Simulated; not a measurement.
Li:
```cif
data_Li9
_chemical_formula_sum 'Li9'
_space_group_name_H-M_alt 'R-3m :H'
_space_group_IT_number 166
_space_group_name_Hall '-R 3 2"'
_cell_length_a 3.05604
_cell_length_b 3.05604
_cell_length_c 22.49922
_cell_angle_alpha 90.000
_cell_angle_beta 90.000
_cell_angle_gamma 120.000
loop_
_atom_site_label
_atom_site_type_symbol
_atom_site_symmetry_multiplicity
_atom_site_Wyckoff_symbol
_atom_site_fract_x
_atom_site_fract_y
_atom_site_fract_z
_atom_site_occupancy
Li1 Li 6 c 0.00000 0.00000 0.22225 1
Li2 Li 3 a 0.00000 0.00000 0.00000 1
```
(The calculation used a cell of 3 atoms; values per cell refer to that cell.)

Relaxed with PBEsol.

### Question
Decompose the optical modes at the zone centre into irreducible representations, and say which are infrared and Raman allowed.

### Answer
Point group -3m: Γ_opt = A1g + A2u + Eg + Eu. Infrared: A2u, Eu. Raman: A1g, Eg.

### Question
Assign frequencies (DFPT, PBEsol (plane waves, PAW)).

### Answer
Eg 105, Eu 107, A1g 282, A2u 282 cm⁻¹.

The workflow started from a Materials Project entry (that database holds measured and hypothetical structures alike); the Crystallography Open Database files this formula in space group No. 166, but the cells were not matched. It is not the phase usual at ambient conditions (space group No. 229). The cell was relaxed with PBEsol under the symmetry of its start; whether a distortion lowers the energy is not shown. As this level gives no gap, phonon frequencies hold no LO–TO term and depend on the k-mesh and smearing (Fermi–Dirac, 0.1 eV here).

Potentials: the earlier of the program's two PAW sets. The files were generated under PBE; for other functionals the program regenerates the frozen cores, and for LDA and PBEsol the local potential too.
